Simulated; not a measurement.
YTl: stiffness from a series of strains

```
CELL_PARAMETERS angstrom
3.75100 0.00000 0.00000
0.00000 3.75100 0.00000
0.00000 0.00000 3.75100
ATOMIC_POSITIONS crystal
Y 0.50000 0.50000 0.50000
Tl 0.00000 0.00000 0.00000
```

Atoms are numbered in the order listed.

The geometry is COD entry 1527195, unchecked; take it as a test cell.

No spin–orbit coupling, which matters for the heavy atoms here.

Computed with an electronic-structure code, DFT, LDA, all-electron LAPW, scalar-relativistic.

The runs use a Γ-centred 11×11×11 k mesh, Fermi–Dirac smearing of 0.08 eV, basis error target 0.25 meV/atom, no spin polarisation.

The strain is applied along the Cartesian axes of the cell as listed (γ is the engineering shear, twice εxy = εyz = εzx). Fractional coordinates are held (clamped ions).

σ is the change of stress from the unstrained cell, whose pressure is -2.99 GPa (positive in compression); in σ tension is positive, so slopes are stress–strain coefficients at that pressure. In a metal the k mesh adds noise.

Only quantities that a quadratic follows smoothly over the whole series are listed; rougher ones are left out.

```csv
γ,σxy (GPa)
-0.0200,-0.77
-0.0100,-0.36
0.0000,0.00
0.0200,0.55
```

**Question.** Fit the series and read off the stiffness at zero strain.

**Answer.** Least-squares fits y = p0 + p1 x + p2 x² to the rows give σxy (GPa): p1 = 33, p2 = -270. So C44 (clamped ions) = 33 GPa.

**Question.** One run, at γ = 0.0100, is withheld. Predict its row.

**Answer.** The fits give 0.30; the run gave 0.30.

Timing: 5 timed runs behind this (inputs of 2 atoms) took 42 to 59 s of wall time each (median 58 s), on one thread of Arm Neoverse V2. Launch command: `dft run input.yaml --threads 1 --pin off --max-ram 3072MiB --backend cpu --events-out ev --progress --plain --runs-dir out`. The hosts were shared, so the times are rough. The program was a development build.
